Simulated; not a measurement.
Here is the system:

LiTaS2:
```yaml
crystal:
  lattice:
    - [3.31249, 0.00000, 0.00000]
    - [-1.65625, 2.86870, 0.00000]
    - [0.00000, 0.00000, 12.63901]
  atoms:
    - { symbol: S, position: [0.33333, 0.66667, 0.62504] }
    - { symbol: Ta, position: [0.00000, 0.00000, 0.75000] }
    - { symbol: S, position: [0.33333, 0.66667, 0.87496] }
    - { symbol: Li, position: [0.00000, 0.00000, 0.00000] }
    - { symbol: S, position: [0.66667, 0.33333, 0.12504] }
    - { symbol: Ta, position: [0.00000, 0.00000, 0.25000] }
    - { symbol: S, position: [0.66667, 0.33333, 0.37496] }
    - { symbol: Li, position: [0.00000, 0.00000, 0.50000] }
```

This is the PBE+D3(BJ)-relaxed structure. Tensor components refer to the Cartesian frame of this cell.

All from plane-wave PAW PBE+D3(BJ), unless another level is named. Give the Poisson's ratio.

0.20.

Give the highest zone-centre frequency (without LO–TO term).

486 cm⁻¹.

And the elastic constants (relaxed ions, GPa)?

C11 = 224, C12 = 55.0, C13 = 46.4, C33 = 153, C44 = 64.2.

Space group P6_3/mmc. A made-up cell: these elements were put on the sites of a structure type; the Crystallography Open Database copy checked does not list it. Its standing as an ambient phase is unchecked. Symmetry was held in the PBE+D3(BJ) relaxation; of distortions, only those at the zone centre were tested. The run is not spin-polarised. Spin–orbit coupling is left out wherever it is not named.

Potentials: the later of the program's two PAW sets.
